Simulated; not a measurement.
SrMoO3:
```xyz
10
Lattice="3.9501 3.9500 0.0000 -3.9501 3.9500 0.0000 -3.9497 0.0000 3.9501" Properties=species:S:1:pos:R:3 pbc="T T T"
Sr     0.0000     3.9500     1.9750
Sr    -3.9497     3.9500     1.9751
Mo     1.9750     1.9750     0.0000
Mo    -1.9750     1.9750     0.0000
O     -5.9264     3.9500     3.9496
O      1.9768     3.9500     0.0006
O     -1.9748     1.9756     1.9751
O     -1.9748     5.9244     1.9751
O      0.0000     5.9235     0.0000
O      0.0000     1.9766     0.0000
```

Relaxed with PBEsol. Special points in fractions of this cell's reciprocal vectors: Γ (0.000, 0.000, 0.000); A (0.000, 0.000, 0.500); I2 (0.250, 0.250, 0.500); I (-0.250, 0.750, 0.500); M2 (-0.500, 0.500, 0.500); Y (0.500, 0.500, 0.000); L2 (0.000, 0.500, 0.500); V2 (0.000, 0.500, 0.000).

Q: List the band energies nearest the Fermi level at these points for PBEsol (plane waves, PAW).

A: In eV from the Fermi level; about four levels below and three above (sets that cubic symmetry would make degenerate are split slightly in this cell and may be cut, as near -3.49 eV at Γ and 0.7 eV at A), none deeper than 8.9 eV; points with the same levels are listed once.

| k | below | above |
|---|---|---|
| Γ | -3.49 -3.48 -2.07 -2.06 -2.06 | 1.82 1.83 1.83 |
| A | -4.27 -4.27 -3.57 -1.86 | 0.70 0.71 0.73 |
| I2 | -4.14 -4.14 -0.47 -0.47 | 0.72 0.72 0.93 0.93 |
| M2 | -4.27 -4.27 -3.57 -1.86 | 0.71 0.71 0.74 0.74 |
| Y | -4.26 -4.26 -3.56 -1.85 | 0.70 0.71 0.73 0.74 |
| L2 | -4.46 -4.46 -4.46 -4.45 -4.11 -4.11 | 0.08 0.08 0.15 0.15 0.15 0.15 |

Space group Pm-3m (cubic perovskite). The workflow started from a Materials Project entry (that database holds measured and hypothetical structures alike); the Crystallography Open Database copy checked does not list it. Its standing as an ambient phase is unchecked. The cell keeps a stress of up to 0.2 GPa. Symmetry was held in the PBEsol relaxation; its stability against distortions is not shown here. The workflow began spin-polarised and lost its moments. No Hubbard U is applied. Point labels and valley counts follow the cell and symmetry of the run, lower than the named group. Scalar-relativistic: spin–orbit coupling is off unless named, which matters more the heavier the elements.

Potentials: the later of the program's two PAW sets.
